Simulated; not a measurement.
Question: Each is relaxed and computed with LDA (plane waves, PAW). Which is the only one with a gap?
(A) BaCu4As2, R-3m (Cu on 6c, Cu on 6c, Ba on 3a, As on 6c)
(B) NbAs, I4_1md (Nb on 4a, As on 4a)
(C) CsZn4As3, P4/mmm (Cs on 1b, Zn on 4i, As on 2h, As on 1a)
(D) Cs2NbCuSe4, Fddd (Cs on 16g, Nb on 8b, Cu on 8a, Se on 32h)

Answer: D, Cs2NbCuSe4, Fddd (Cs on 16g, Nb on 8b, Cu on 8a, Se on 32h). Cs2NbCuSe4: gap 1.63 eV (indirect); BaCu4As2: metal; CsZn4As3: metal; NbAs: metal. Standing as an ambient phase not checked: Cs2NbCuSe4, Fddd (Cs on 16g, Nb on 8b, Cu on 8a, Se on 32h); BaCu4As2, R-3m (Cu on 6c, Cu on 6c, Ba on 3a, As on 6c); CsZn4As3, P4/mmm (Cs on 1b, Zn on 4i, As on 2h, As on 1a). All cells were relaxed under the symmetry of their starts (and spin orders); stability against distortions was not tested throughout. Rows with no word on spin ran without spin polarisation. Spin–orbit coupling is left out wherever it is not named.

Potentials: the later of the program's two PAW sets.
